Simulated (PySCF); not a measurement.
# HAl (SMILES [AlH]): properties at several levels of theory

**Molecular properties.** Dipole moment: 0.20 D (CAM-B3LYP/def2-TZVPD, PySCF) [1]. Dipole moment: 0.28 D (M06-2X/def2-TZVPD, PySCF) [2]. Dipole moment: 0.15 D (PBE/def2-TZVPD, PySCF) [2]. Dipole moment: 0.15 D (PBE/def2-TZVPD, PySCF) [1]. Dipole moment: 0.10 D (PBE0/def2-TZVPD, PySCF) [1]. Highest occupied level: -7.03 eV (CAM-B3LYP/def2-TZVPD, PySCF) [1]. Highest occupied level: -6.69 eV (M06-2X/def2-TZVPD, PySCF) [2]. Highest occupied level: -4.90 eV (PBE/def2-TZVPD, PySCF) [2]. Highest occupied level: -4.90 eV (PBE/def2-TZVPD, PySCF) [1]. Highest occupied level: -5.83 eV (PBE0/def2-TZVPD, PySCF) [1]. Mean static polarisability: 46.4 bohr³ (CAM-B3LYP/def2-TZVPD, PySCF) [1]. Mean static polarisability: 45.9 bohr³ (M06-2X/def2-TZVPD, PySCF) [2]. Mean static polarisability: 47.8 bohr³ (PBE/def2-TZVPD, PySCF) [1]. Mean static polarisability: 47.8 bohr³ (PBE/def2-TZVPD, PySCF) [2]. Mean static polarisability: 47.4 bohr³ (PBE0/def2-TZVPD, PySCF) [1]. Orbital gap: 6.23 eV (CAM-B3LYP/def2-TZVPD, PySCF) [1]. Orbital gap: 5.68 eV (M06-2X/def2-TZVPD, PySCF) [2]. Orbital gap: 2.36 eV (PBE/def2-TZVPD, PySCF) [1]. Orbital gap: 2.36 eV (PBE/def2-TZVPD, PySCF) [2]. Orbital gap: 4.03 eV (PBE0/def2-TZVPD, PySCF) [1].

[1] gas phase, geometry B3LYP-D3(BJ)/def2-TZVPD. [2] gas phase, geometry r2SCAN-D4/def2-TZVPD.

Each value carries the errors of the level beside it; levels differ from row to row.
